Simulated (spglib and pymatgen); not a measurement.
## GeI2 structure problem

A powder of GeI2 is trigonal.

Simulated powder pattern, Cu Kα, λ = 1.54184 Å (kinematic, ideal powder, no thermal factors, no anomalous dispersion; the 18 strongest lines at most, above 1 %, up to 2θ = 90°):

| 2θ (°) | I/Imax (%) |
|---|---|
| 12.18 | 21 |
| 24.45 | 7.3 |
| 24.50 | 15 |
| 25.47 | 41 |
| 29.22 | 100 |
| 37.79 | 6.1 |
| 41.17 | 38 |
| 42.41 | 36 |
| 48.49 | 6.5 |
| 49.58 | 13 |
| 50.12 | 6.3 |
| 50.22 | 6.9 |
| 52.33 | 19 |
| 60.58 | 12 |
| 67.77 | 17 |
| 69.54 | 16 |
| 74.18 | 6.1 |
| 76.73 | 12 |

Index the lines and give the lattice centring and cell parameters.

Centring P, a = b = 4.2631 Å, c = 21.8016 Å, α = β = 90.00°, γ = 120.00°. Lines: 12.18° (0003), 24.45° (0 1 -1 1)+(1 0 -1 1), 24.50° (0006), 25.47° (1 0 -1 2)+(0 1 -1 2), 29.22° (0 1 -1 4), 37.79° (0 1 -1 7)+(1 0 -1 7), 41.17° (1 0 -1 8), 42.41° (1 1 -2 0), 48.49° (0 1 -1 10)+(1 0 -1 10), 49.58° (1 1 -2 6), 50.12° (0 2 -2 2)+(2 0 -2 2), 50.22° (0 0 0 12), 52.33° (2 0 -2 4), 60.58° (0 2 -2 8), 67.77° (1 1 -2 12), 69.54° (1 2 -3 4), 74.18° (0 1 -1 16)+(1 0 -1 16), 76.73° (2 1 -3 8). The structure behind the pattern has space group P-3m1 (No. 164); the lines alone need not fix it.

Structure: Materials Project mp-27922, relaxed with DFT. By spglib and pymatgen, symprec 0.01 Å.
